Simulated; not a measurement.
ZrCl2:
```cif
data_Cl6Zr3
_chemical_formula_sum 'Zr3 Cl6'
_space_group_name_H-M_alt 'R3m :H'
_space_group_IT_number 160
_space_group_name_Hall 'R 3 -2"'
_cell_length_a 3.41354
_cell_length_b 3.41354
_cell_length_c 22.52263
_cell_angle_alpha 90.000
_cell_angle_beta 90.000
_cell_angle_gamma 120.000
loop_
_atom_site_label
_atom_site_type_symbol
_atom_site_symmetry_multiplicity
_atom_site_Wyckoff_symbol
_atom_site_fract_x
_atom_site_fract_y
_atom_site_fract_z
_atom_site_occupancy
Zr1 Zr 3 a 0.00000 0.00000 0.00008 1
Cl1 Cl 3 a 0.00000 0.00000 0.40941 1
Cl2 Cl 3 a 0.00000 0.00000 0.25741 1
```
(The calculation used a cell of 3 atoms; values per cell refer to that cell.)

Relaxed with PBE.

**Question.** Which orbitals make up the states near the band edges in PBE (plane waves, PAW)?

**Answer.** Top 1 eV of the valence band: Zr 4d 83 %, Cl 3p 9 %. Bottom 1 eV of the conduction band: Zr 4d 76 %, Cl 3p 17 %, outside the projected shells 6 %. Projections are on Löwdin-orthogonalised atomic valence shells; empty p or d shells of many metals are not among them.

**Question.** Tabulate the density of states.

**Answer.** States/eV per cell of 3 atoms, in 0.25 eV bins, energy from the valence-band maximum.

| E (eV) | total | Cl 3p | Zr 4d | Zr 5s |
|---|---|---|---|---|
| -7.35 | 0.00 | 0.00 | 0.00 | 0.00 |
| -7.10 | 1.53 | 1.18 | 0.18 | 0.12 |
| -6.85 | 3.03 | 2.34 | 0.39 | 0.20 |
| -6.60 | 6.37 | 5.08 | 0.93 | 0.20 |
| -6.35 | 2.21 | 1.84 | 0.26 | 0.05 |
| -6.10 | 6.13 | 5.06 | 0.66 | 0.17 |
| -5.85 | 1.92 | 1.63 | 0.20 | 0.04 |
| -5.60 | 3.68 | 3.23 | 0.35 | 0.03 |
| -5.35 | 4.42 | 3.78 | 0.55 | 0.02 |
| -5.10 | 6.16 | 5.55 | 0.48 | 0.02 |
| -4.85 | 5.10 | 4.72 | 0.28 | 0.01 |
| -4.60 | 6.57 | 6.02 | 0.47 | 0.00 |
| -4.35 | 0.89 | 0.80 | 0.08 | 0.00 |
| -4.10 | 0.00 | 0.00 | 0.00 | 0.00 |
| -3.85 | 0.00 | 0.00 | 0.00 | 0.00 |
| -3.60 | 0.00 | 0.00 | 0.00 | 0.00 |
| -3.35 | 0.00 | 0.00 | 0.00 | 0.00 |
| -3.10 | 0.00 | 0.00 | 0.00 | 0.00 |
| -2.85 | 0.00 | 0.00 | 0.00 | 0.00 |
| -2.60 | 0.00 | 0.00 | 0.00 | 0.00 |
| -2.35 | 0.00 | 0.00 | 0.00 | 0.00 |
| -2.10 | 0.00 | 0.00 | 0.00 | 0.00 |
| -1.85 | 0.00 | 0.00 | 0.00 | 0.00 |
| -1.60 | 0.00 | 0.00 | 0.00 | 0.00 |
| -1.35 | 0.00 | 0.00 | 0.00 | 0.00 |
| -1.10 | 0.72 | 0.09 | 0.56 | 0.02 |
| -0.85 | 3.42 | 0.30 | 2.84 | 0.13 |
| -0.60 | 2.71 | 0.28 | 2.23 | 0.10 |
| -0.35 | 0.81 | 0.07 | 0.69 | 0.01 |
| -0.10 | 0.34 | 0.02 | 0.30 | 0.00 |
| 0.15 | 0.00 | 0.00 | 0.00 | 0.00 |
| 0.40 | 0.00 | 0.00 | 0.00 | 0.00 |
| 0.65 | 0.00 | 0.00 | 0.00 | 0.00 |
| 0.90 | 0.40 | 0.08 | 0.28 | 0.00 |
| 1.15 | 1.90 | 0.36 | 1.41 | 0.01 |
| 1.40 | 1.55 | 0.26 | 1.20 | 0.01 |
| 1.65 | 1.53 | 0.22 | 1.21 | 0.01 |
| 1.90 | 2.85 | 0.31 | 2.32 | 0.01 |
| 2.15 | 4.21 | 0.45 | 3.40 | 0.02 |
| 2.40 | 5.95 | 0.95 | 4.32 | 0.05 |
| 2.65 | 4.19 | 0.61 | 3.16 | 0.10 |
| 2.90 | 4.29 | 0.65 | 3.23 | 0.10 |
| 3.15 | 3.47 | 0.32 | 2.80 | 0.11 |
| 3.40 | 2.30 | 0.20 | 1.80 | 0.12 |
| 3.65 | 0.38 | 0.04 | 0.13 | 0.14 |
| 3.90 | 0.29 | 0.03 | 0.03 | 0.16 |
| 4.15 | 0.35 | 0.04 | 0.03 | 0.19 |
| 4.40 | 0.50 | 0.05 | 0.04 | 0.25 |
| 4.65 | 0.72 | 0.07 | 0.05 | 0.33 |
| 4.90 | 1.46 | 0.12 | 0.10 | 0.59 |
| 5.15 | 1.68 | 0.10 | 0.11 | 0.54 |
| 5.40 | 1.65 | 0.07 | 0.10 | 0.43 |
| 5.65 | 2.28 | 0.07 | 0.12 | 0.44 |

The first step of the workflow began from a Materials Project structure, measured or hypothetical; the Crystallography Open Database files this formula in space group No. 160, but the cells were not matched. Whether it is the stable phase at ambient conditions was not checked. The cell was relaxed with PBE under the symmetry of its start; whether a distortion lowers the energy is not shown. The run is not spin-polarised. The volume lies over 15 % above that of the usual cell of this phase: another minimum, or an error of the functional. A crystal of weakly bound layers computed without a dispersion correction: the cell and the soft elastic constants depend strongly on that. Scalar-relativistic: spin–orbit coupling is off unless named, which matters more the heavier the elements.

Potentials: the later of the program's two PAW sets.
